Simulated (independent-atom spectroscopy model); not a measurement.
X-ray reflectivity of SnO₂ / Sn / NiO / MgO

Model calculation of the specular X-ray reflectivity by Parratt recursion with Névot-Croce roughness and Henke factors; no beam divergence or background; θ is the grazing angle of incidence, not 2θ. Photon energy 8047.8 eV; layers from the top.

| layer | density (g/cm³) | thickness (nm) | roughness of its top (nm) |
| --- | --- | --- | --- |
| SnO₂ | 6.39 | 1.95 | 0.65 |
| Sn | 6.34 | 9.6 | 0.65 |
| NiO | 6.18 | 4.16 | 0.57 |
| MgO | 3.58 | substrate | 0.77 |

(θ (°), log₁₀ R): (0.100, -0.03), (0.150, -0.04), (0.200, -0.06), (0.250, -0.09), (0.300, -0.20), (0.350, -0.47), (0.400, -1.10), (0.450, -1.53), (0.500, -1.51), (0.550, -1.73), (0.600, -2.21), (0.650, -2.61), (0.700, -2.43), (0.750, -2.37), (0.800, -2.53), (0.850, -2.92), (0.900, -3.39), (0.950, -3.33), (1.000, -3.17), (1.050, -3.22), (1.100, -3.45), (1.150, -3.80), (1.200, -3.98), (1.250, -3.93), (1.300, -3.95), (1.350, -4.12), (1.400, -4.39), (1.450, -4.54), (1.500, -4.49), (1.550, -4.50), (1.600, -4.65), (1.650, -4.98), (1.700, -5.33), (1.750, -5.28), (1.800, -5.14), (1.850, -5.15), (1.900, -5.34), (1.950, -5.68), (2.000, -6.03), (2.050, -6.04), (2.100, -5.95), (2.150, -5.98), (2.200, -6.13), (2.250, -6.34), (2.300, -6.51), (2.350, -6.62), (2.400, -6.74), (2.450, -6.91), (2.500, -7.04), (2.550, -7.08), (2.600, -7.09), (2.650, -7.17), (2.700, -7.36), (2.750, -7.67), (2.800, -7.97), (2.850, -8.01), (2.900, -7.92), (2.950, -7.92), (3.000, -8.05), (3.050, -8.28)

The reflectivity stays below one half from 0.35° on. Away from its ends the grid shows 7 minima deeper than 0.02 in log₁₀ R, and log₁₀ R is -8.3 at 3.05°.
